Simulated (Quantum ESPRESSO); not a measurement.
Band energies of ZnSe

```
ZnSe
1.0
    3.97598     0.00000     0.00000
   -1.98799     3.44330     0.00000
    0.00000     0.00000     6.53058
Zn Se
2 2
Direct
  0.33333   0.66667   0.00050
  0.66667   0.33333   0.50050
  0.33333   0.66667   0.37450
  0.66667   0.33333   0.87450
```

PBE (Quantum ESPRESSO, PseudoDojo norm-conserving, 86 Ry, scalar-relativistic); path ΓMKΓALHA,LM,KH; energies in eV from the valence-band maximum.

| k (1/Å) | point | band 32 | band 33 | band 34 | band 35 | band 36 | band 37 | band 38 | band 39 |
|---|---|---|---|---|---|---|---|---|---|
| 0.00 | Γ | -0.92 | -0.92 | -0.09 | 0.00 | 0.00 | 1.41 | 2.38 | 5.70 |
| 0.46 |  | -3.09 | -2.48 | -1.67 | -0.69 | -0.47 | 3.28 | 3.51 | 5.47 |
| 0.91 | M | -4.32 | -3.33 | -2.25 | -1.76 | -0.91 | 3.09 | 3.61 | 4.80 |
| 1.04 |  | -4.32 | -3.31 | -2.45 | -1.79 | -1.14 | 3.46 | 3.92 | 4.64 |
| 1.44 | K | -4.52 | -3.83 | -2.39 | -2.39 | -2.16 | 3.84 | 5.54 | 5.54 |
| 1.65 |  | -4.16 | -3.40 | -2.96 | -1.87 | -1.79 | 4.13 | 4.95 | 5.43 |
| 2.18 |  | -2.23 | -1.77 | -1.29 | -0.37 | -0.33 | 2.84 | 3.63 | 5.10 |
| 2.49 | Γ | -0.92 | -0.92 | -0.09 | 0.00 | 0.00 | 1.41 | 2.38 | 5.70 |
| 2.73 |  | -1.40 | -0.80 | -0.80 | -0.15 | -0.15 | 2.48 | 2.53 | 5.71 |
| 2.97 | A | -3.13 | -0.49 | -0.49 | -0.49 | -0.49 | 2.86 | 2.86 | 6.21 |
| 3.28 |  | -3.29 | -1.44 | -1.44 | -0.83 | -0.83 | 3.79 | 3.79 | 5.29 |
| 3.68 |  | -4.66 | -1.77 | -1.77 | -1.53 | -1.53 | 3.10 | 3.10 | 4.88 |
| 3.89 | L | -5.05 | -1.70 | -1.70 | -1.65 | -1.65 | 2.92 | 2.92 | 4.68 |
| 4.20 |  | -4.95 | -2.70 | -2.70 | -1.44 | -1.44 | 3.63 | 3.63 | 5.69 |
| 4.41 | H | -4.93 | -3.10 | -3.10 | -1.38 | -1.38 | 3.80 | 3.80 | 5.98 |
| 4.68 |  | -4.69 | -2.60 | -2.60 | -1.50 | -1.50 | 3.84 | 3.84 | 5.93 |
| 5.12 |  | -3.37 | -1.54 | -1.54 | -1.01 | -1.01 | 4.09 | 4.09 | 5.08 |
| 5.47 | A | -3.13 | -0.49 | -0.49 | -0.49 | -0.49 | 2.86 | 2.86 | 6.21 |
| 5.47 | L | -5.05 | -1.70 | -1.70 | -1.65 | -1.65 | 2.92 | 2.92 | 4.68 |
| 5.95 | M | -4.32 | -3.33 | -2.25 | -1.76 | -0.91 | 3.09 | 3.61 | 4.80 |
| 5.95 | K | -4.52 | -3.83 | -2.39 | -2.39 | -2.16 | 3.84 | 5.54 | 5.54 |
| 6.43 | H | -4.93 | -3.10 | -3.10 | -1.38 | -1.38 | 3.80 | 3.80 | 5.98 |

The PBE gap is direct, 1.41 eV at Γ.

Spin-orbit splittings are left out.

Geometry relaxed with PBEsol.

This is not the ordinary phase of the substance.
